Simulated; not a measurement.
**Is this CaBe stable against decomposition?**

The calculation used DFT PBE, scalar-relativistic, plane waves, PAW. Settings: cutoff 420 eV, Γ-centred meshes spaced at most about 0.3 Å⁻¹, and about 0.25 Å⁻¹ or finer for metals (2π included), Gaussian smearing. No spin polarisation.

Formation energies are uncorrected and refer to the elements' standard structures at the same level.

All energies are static (0 K, no zero-point motion).

The competitors are the elements and 2 reference phases of this chemical system (from databases or known types: CaBe, CaBe13), relaxed at the same level; other known phases may be missing.

The candidate was reached from: a relaxed cell, shaken at random and relaxed again.

```cif
data_structure
_symmetry_space_group_name_H-M 'P6_3/mmc'
_symmetry_Int_Tables_number 194
_cell_length_a 5.0059
_cell_length_b 5.0059
_cell_length_c 4.1671
_cell_angle_alpha 90.000
_cell_angle_beta 90.000
_cell_angle_gamma 120.000
_cell_volume 90.43
loop_
_atom_site_label
_atom_site_type_symbol
_atom_site_symmetry_multiplicity
_atom_site_Wyckoff_symbol
_atom_site_fract_x
_atom_site_fract_y
_atom_site_fract_z
_atom_site_occupancy
Ca1 Ca 2 c 0.33333 0.66667 0.25000 1
Be1 Be 2 a 0.00000 0.00000 0.00000 1
```

The lowest competing mixture at this composition:

| phase | space group | source | share of atoms | ΔE_f (eV/atom) |
| --- | --- | --- | --- | --- |
| Ca | - | element | 0.4615 | 0.000 |
| CaBe13 | Fm-3c (No. 226) | Materials Project | 0.5385 | -0.095 |

Question: What are the hull's energy here, the candidate's formation energy and its margin?

Answer: The hull lies at -0.051 eV/atom, the weighted sum of the last column. The candidate has 0.220 eV/atom, which is 0.27 eV/atom above it. The candidate matches no cell in the subsets of the Crystallography Open Database and the Materials Project at hand. A phase this far over the hull is unlikely to be made.
